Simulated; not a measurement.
Relaxed-ion elastic tensor of NbAs (CsCl type, Pm-3m) in GPa (Voigt order), PBEsol in a plane-wave PAW code; density 8.66 g/cm³, 16.08 Å³ per atom.

```tsv
	1	2	3	4	5	6
1	339	105	105	0.0	0.0	0.0
2	105	339	105	0.0	0.0	0.0
3	105	105	339	0.0	0.0	0.0
4	0.0	0.0	0.0	117	0.0	0.0
5	0.0	0.0	0.0	0.0	117	0.0
6	0.0	0.0	0.0	0.0	0.0	117
```

**Question.** Is the crystal mechanically stable?

**Answer.** Yes: the smallest eigenvalue of C is 117 GPa.

**Question.** Work out the Voigt, Reuss and Hill averages.

**Answer.** K_V = 183, K_R = 183, K_H = 183; G_V = 117, G_R = 117, G_H = 117 GPa.

**Question.** Give Young's modulus, Poisson's ratio, Pugh's ratio and the universal anisotropy index.

**Answer.** E = 9KG/(3K + G) = 290 GPa; ν = 0.24; K/G = 1.56 (brittle by the Pugh limit of 1.75); A_U = 5G_V/G_R + K_V/K_R − 6 = 0.00.

**Question.** Estimate the sound speeds and the Debye temperature.

**Answer.** v_l = √((K + 4G/3)/ρ) = 6260 m/s, v_t = √(G/ρ) = 3680 m/s, mean 4080 m/s; Θ = (h/k)(3n/4πV)^(1/3) v_m = 481 K.

**Question.** Give the Zener ratio and Young's modulus along [100], [110] and [111].

**Answer.** A = 2C44/(C11 − C12) = 1.00; 1/E = S11 − 2(S11 − S12 − S44/2)Γ with Γ = 0, 1/4, 1/3 gives 290, 290, 289 GPa.

**Question.** Solve the Christoffel equation for the three sound speeds along [100], [110], [111].

**Answer.** Eigenvalues of C_ijkl n_j n_l equal ρv². In km/s, slowest first: [100] 3.68, 3.68, 6.26; [110] 3.68, 3.68, 6.26; [111] 3.68, 3.68, 6.25.

A made-up cell: these elements were put on the sites of a structure type; neither database checked (COD, Materials Project) lists it. COD files the formula under space group No. 109, so this cell is another polymorph or a model. Whether it is the stable phase at ambient conditions was not checked. Symmetry was held in the PBEsol relaxation; of distortions, only those at the zone centre were tested. The run is not spin-polarised. As this level gives no gap, shear constants depend on the k-mesh and smearing (Fermi–Dirac, 0.1 eV here).

Potentials: the earlier of the program's two PAW sets. The files were generated under PBE; for other functionals the program regenerates the frozen cores, and for LDA and PBEsol the local potential too.
